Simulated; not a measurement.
Rb2ScInCl6:
```yaml
crystal:
  lattice:
    - [0.00000, 5.46592, 5.46592]
    - [5.46592, 0.00000, 5.46592]
    - [5.46592, 5.46592, 0.00000]
  atoms:
    - { symbol: Rb, position: [0.75000, 0.75000, 0.75000] }
    - { symbol: Rb, position: [0.25000, 0.25000, 0.25000] }
    - { symbol: Sc, position: [0.00000, 0.00000, 0.00000] }
    - { symbol: In, position: [0.50000, 0.50000, 0.50000] }
    - { symbol: Cl, position: [0.77268, 0.22732, 0.22732] }
    - { symbol: Cl, position: [0.22732, 0.77268, 0.77268] }
    - { symbol: Cl, position: [0.22732, 0.77268, 0.22732] }
    - { symbol: Cl, position: [0.77268, 0.22732, 0.77268] }
    - { symbol: Cl, position: [0.22732, 0.22732, 0.77268] }
    - { symbol: Cl, position: [0.77268, 0.77268, 0.22732] }
```

Relaxed with r²SCAN.

**Question.** Give charges and volumes of the independent atoms from Bader basins, r²SCAN in a plane-wave PAW code.

**Answer.** 

| atom | Bader charge (e) | Bader volume (Å³) |
|---|---|---|
| Rb1 | +0.92 | 33.8 |
| Sc3 | +2.00 | 9.5 |
| In4 | +0.83 | 27.1 |
| Cl5 | -0.78 | 36.2 |

Space group Fm-3m. The first step of the workflow began from a Materials Project structure, measured or hypothetical; the Crystallography Open Database copy checked does not list it. Whether it is the stable phase at ambient conditions was not checked. The cell was relaxed with r²SCAN under the symmetry of its start; its stability against distortions is not shown here. The run is not spin-polarised.

Potentials: the later of the program's two PAW sets.
